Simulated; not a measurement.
CaC2:
```cif
data_C4Ca2
_chemical_formula_sum 'Ca2 C4'
_space_group_name_H-M_alt 'C2/m'
_space_group_IT_number 12
_space_group_name_Hall '-C 2y'
_cell_length_a 5.49045
_cell_length_b 5.46062
_cell_length_c 4.06005
_cell_angle_alpha 90.000
_cell_angle_beta 128.237
_cell_angle_gamma 90.000
loop_
_atom_site_label
_atom_site_type_symbol
_atom_site_symmetry_multiplicity
_atom_site_Wyckoff_symbol
_atom_site_fract_x
_atom_site_fract_y
_atom_site_fract_z
_atom_site_occupancy
Ca1 Ca 2 a 0.00000 0.00000 0.00000 1
C1 C 4 i 0.10552 0.50000 0.19414 1
```
(The calculation used a cell of 3 atoms; values per cell refer to that cell.)

Relaxed with the unnamed program at the r²SCAN level (PAW). Indices refer to the conventional cell of C2/m, a = 5.4905 Å, b = 5.4606 Å, c = 4.0601 Å, α = 90.00°, β = 128.24°, γ = 90.00°.

Simulate the powder diffraction pattern (Cu Kα, λ = 1.54184 Å; lines above 1 %) up to 2θ = 90°.

Simulated powder pattern, Cu Kα, λ = 1.54184 Å (kinematic, ideal powder, no thermal factors, no anomalous dispersion; the 30 strongest lines at most, above 1 %, up to 2θ = 90°):

| 2θ (°) | d (Å) | I/Imax (%) | hkl |
|---|---|---|---|
| 26.33 | 3.384 | 51 | (110) |
| 27.58 | 3.234 | 41 | (-1 1 1) |
| 27.98 | 3.189 | 95 | (001) |
| 32.71 | 2.738 | 100 | (-2 0 1) |
| 32.80 | 2.730 | 99 | (020) |
| 41.90 | 2.156 | 26 | (200) |
| 43.64 | 2.074 | 50 | (021) |
| 45.19 | 2.007 | 24 | (-2 0 2) |
| 47.00 | 1.933 | 61 | (-2 2 1) |
| 47.75 | 1.905 | 36 | (111) |
| 50.01 | 1.824 | 28 | (-1 1 2) |
| 53.91 | 1.701 | 8.8 | (-3 1 1) |
| 54.20 | 1.692 | 22 | (220) |
| 54.74 | 1.677 | 7.7 | (130) |
| 55.43 | 1.658 | 6.8 | (-1 3 1) |
| 55.99 | 1.642 | 6.2 | (-3 1 2) |
| 56.95 | 1.617 | 21 | (-2 2 2) |
| 67.36 | 1.390 | 12 | (310) |
| 68.55 | 1.369 | 8.0 | (-4 0 2) |
| 68.76 | 1.365 | 8.0 | (040) |
| 69.30 | 1.356 | 10.0 | (131) |
| 71.11 | 1.326 | 8.5 | (-1 3 2) |
| 72.79 | 1.299 | 7.3 | (-3 1 3) |
| 75.80 | 1.255 | 7.7 | (041) |
| 77.60 | 1.230 | 11 | (112) |
| 78.09 | 1.224 | 11 | (-4 2 2) |
| 78.25 | 1.222 | 11 | (-2 4 1) |
| 80.49 | 1.193 | 9.8 | (-1 1 3) |
| 86.16 | 1.129 | 5.9 | (-2 4 2) |
| 87.14 | 1.118 | 6.1 | (-4 2 3) |

The first step of the workflow began from a Materials Project structure, measured or hypothetical; the Crystallography Open Database copy checked does not list it. COD files the formula under space group No. 2. Whether it is the stable phase at ambient conditions was not checked. The r²SCAN relaxation kept the symmetry of its start; its stability against distortions is not shown here.

Potentials: the later of the program's two PAW sets.
